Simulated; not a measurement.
K₂PtCl₄:
```cif
data_Cl4K2Pt
_chemical_formula_sum 'K2 Pt1 Cl4'
_space_group_name_H-M_alt 'P 1'
_space_group_IT_number 1
_cell_length_a 7.10398
_cell_length_b 7.10398
_cell_length_c 4.21440
_cell_angle_alpha 90.000
_cell_angle_beta 90.000
_cell_angle_gamma 90.000
loop_
_space_group_symop_operation_xyz
  'x, y, z'
loop_
_atom_site_label
_atom_site_type_symbol
_atom_site_fract_x
_atom_site_fract_y
_atom_site_fract_z
_atom_site_occupancy
K1 K 0.00000 0.50000 0.50000 1
K2 K 0.50000 0.00000 0.50000 1
Pt1 Pt 0.00000 0.00000 0.00000 1
Cl1 Cl 0.22967 0.77033 0.00000 1
Cl2 Cl 0.77033 0.22967 0.00000 1
Cl3 Cl 0.22967 0.22967 0.00000 1
Cl4 Cl 0.77033 0.77033 0.00000 1
```

Relaxed with HSE06 in a plane-wave PAW code. Indices refer to the conventional cell of P4/mmm, a = 7.104 Å, b = 7.104 Å, c = 4.214 Å, α = 90.00°, β = 90.00°, γ = 90.00°.

Q: Simulate the powder diffraction pattern (Ag Kα, λ = 0.560885 Å; lines above 1 %) up to 2θ = 30°.

A: Simulated powder pattern, Ag Kα, λ = 0.560885 Å (kinematic, ideal powder, no thermal factors, no anomalous dispersion; the 30 strongest lines at most, above 1 %, up to 2θ = 30°):

```json
[
 {"2θ (°)": "4.52", "d (Å)": "7.104", "I/Imax (%)": "100", "hkl": "(100)"},
 {"2θ (°)": "6.40", "d (Å)": "5.023", "I/Imax (%)": "12", "hkl": "(110)"},
 {"2θ (°)": "7.63", "d (Å)": "4.214", "I/Imax (%)": "24", "hkl": "(001)"},
 {"2θ (°)": "8.88", "d (Å)": "3.625", "I/Imax (%)": "45", "hkl": "(101)"},
 {"2θ (°)": "9.06", "d (Å)": "3.552", "I/Imax (%)": "8.2", "hkl": "(200)"},
 {"2θ (°)": "9.97", "d (Å)": "3.229", "I/Imax (%)": "59", "hkl": "(111)"},
 {"2θ (°)": "10.13", "d (Å)": "3.177", "I/Imax (%)": "22", "hkl": "(210)"},
 {"2θ (°)": "12.69", "d (Å)": "2.537", "I/Imax (%)": "26", "hkl": "(211)"},
 {"2θ (°)": "12.82", "d (Å)": "2.512", "I/Imax (%)": "33", "hkl": "(220)"},
 {"2θ (°)": "14.94", "d (Å)": "2.158", "I/Imax (%)": "16", "hkl": "(221)"},
 {"2θ (°)": "15.30", "d (Å)": "2.107", "I/Imax (%)": "11", "hkl": "(002)"},
 {"2θ (°)": "15.96", "d (Å)": "2.020", "I/Imax (%)": "10", "hkl": "(102)"},
 {"2θ (°)": "16.27", "d (Å)": "1.982", "I/Imax (%)": "31", "hkl": "(311)"},
 {"2θ (°)": "16.37", "d (Å)": "1.970", "I/Imax (%)": "13", "hkl": "(320)"},
 {"2θ (°)": "18.08", "d (Å)": "1.785", "I/Imax (%)": "19", "hkl": "(321)"},
 {"2θ (°)": "18.17", "d (Å)": "1.776", "I/Imax (%)": "12", "hkl": "(400)"},
 {"2θ (°)": "18.38", "d (Å)": "1.756", "I/Imax (%)": "10", "hkl": "(212)"},
 {"2θ (°)": "18.74", "d (Å)": "1.723", "I/Imax (%)": "6.5", "hkl": "(410)"},
 {"2θ (°)": "19.73", "d (Å)": "1.637", "I/Imax (%)": "7.0", "hkl": "(401)"},
 {"2θ (°)": "20.01", "d (Å)": "1.614", "I/Imax (%)": "18", "hkl": "(222)"},
 {"2θ (°)": "20.26", "d (Å)": "1.595", "I/Imax (%)": "10", "hkl": "(411)"},
 {"2θ (°)": "20.77", "d (Å)": "1.556", "I/Imax (%)": "9.0", "hkl": "(331)"},
 {"2θ (°)": "22.47", "d (Å)": "1.439", "I/Imax (%)": "10", "hkl": "(322)"},
 {"2θ (°)": "23.84", "d (Å)": "1.358", "I/Imax (%)": "10", "hkl": "(402)"},
 {"2θ (°)": "23.93", "d (Å)": "1.353", "I/Imax (%)": "5.2", "hkl": "(113)"},
 {"2θ (°)": "24.05", "d (Å)": "1.346", "I/Imax (%)": "8.7", "hkl": "(501)+(431)"},
 {"2θ (°)": "24.27", "d (Å)": "1.334", "I/Imax (%)": "6.1", "hkl": "(412)"},
 {"2θ (°)": "24.48", "d (Å)": "1.323", "I/Imax (%)": "10", "hkl": "(511)"},
 {"2θ (°)": "27.24", "d (Å)": "1.191", "I/Imax (%)": "6.5", "hkl": "(313)"},
 {"2θ (°)": "27.54", "d (Å)": "1.178", "I/Imax (%)": "5.7", "hkl": "(502)+(432)"}
]
```

The first step of the workflow began from a Materials Project structure, measured or hypothetical; the Crystallography Open Database files this formula in space group No. 123, but the cells were not matched. Whether it is the stable phase at ambient conditions was not checked. The HSE06 relaxation kept the symmetry of its start; its stability against distortions is not shown here. The run is not spin-polarised. Scalar-relativistic: spin–orbit coupling is off unless named, which matters more the heavier the elements.

Potentials: the later of the program's two PAW sets.
